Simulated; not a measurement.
A starting guess for CdS:

```
CELL_PARAMETERS angstrom
      0.00000     2.63454     2.63454
      2.63454     0.00000     2.63454
      2.63454     2.63454     0.00000
ATOMIC_POSITIONS crystal
  S  0.00000 0.00000 0.00000
  Cd 0.50000 0.50000 0.50000
```

Q: What pressure does plane-wave PAW PBEsol find here?

A: 7.2 GPa.

Q: Cell and atoms are relaxed under the start's symmetry. What changes?

A: The volume grows by 7.5 % and the energy changes by -29 meV/atom; space group Fm-3m. Structure at the end of this first relaxation, on an 8×8×8 k-mesh:
```
CELL_PARAMETERS angstrom
      0.00000     2.69878     2.69878
      2.69878     0.00000     2.69878
      2.69878     2.69878     0.00000
ATOMIC_POSITIONS crystal
  S  0.00000 0.00000 0.00000
  Cd 0.50000 0.50000 0.50000
```

This is a known high-pressure phase of the composition, computed here at zero pressure and temperature. Symmetry was held in the PBEsol (later HSE06) relaxation; whether a distortion lowers the energy is not shown.

Potentials: the later of the program's two PAW sets.
